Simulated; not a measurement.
The relaxed structure here is a generated cell of PtSe2: the first start was made by placing the elements on the sites of a structure type, and the end was not matched to a known phase here, so it may be hypothetical. Known forms of PtSe2 include space group No. 164.

One stationary structure of PtSe₂. Calculation: PBE (plane waves to 420 eV, PAW, scalar-relativistic).

```xyz
12
Lattice="5.5727 0.0000 0.0000 0.0000 5.5727 0.0000 0.0000 0.0000 9.3461" Properties=species:S:1:pos:R:3 pbc="T T T"
Pt     2.2679     2.2679     4.6731
Pt     5.0542     0.5185     2.3365
Pt     0.5185     5.0542     7.0096
Pt     3.3049     3.3049     0.0000
Se     0.3141     1.7533     6.0866
Se     3.1005     1.0330     0.9229
Se     2.4723     4.5397     5.5960
Se     5.2586     3.8194     1.4136
Se     3.8194     5.2586     7.9325
Se     1.0330     3.1005     8.4232
Se     4.5397     2.4723     3.7501
Se     1.7533     0.3141     3.2595
```

Question: Find the space group and the Wyckoff positions (tolerance 0.01 Å).

Answer: Space group P4₁2₁2 (No. 92); a = 5.5727 Å, b = 5.5727 Å, c = 9.3461 Å, α = 90.00°, β = 90.00°, γ = 90.00°

```csv
atom,site,symmetry,x,y,z
Pt,4a,..2,0.5930,0.5930,0.0000
Se,8b,1,0.3146,0.0564,0.3488
```

Question: Give the shortest distances between elements (the closest pairs, up to four, under 3.6 Å).

Answer: Pt–Se 2.46 Å; Se–Se 2.79 Å.

Volume per atom: 24.19 Å³
Density: 8.08 g/cm³
Band gap: zero (metallic)
Density of states at the Fermi level: about 0.31 states/eV/atom (0.05 eV Fermi–Dirac broadening, 7×7×4 k-mesh)

No spin polarisation in the result.

The run could not lose the symmetry of its start, so the end can be a saddle point.
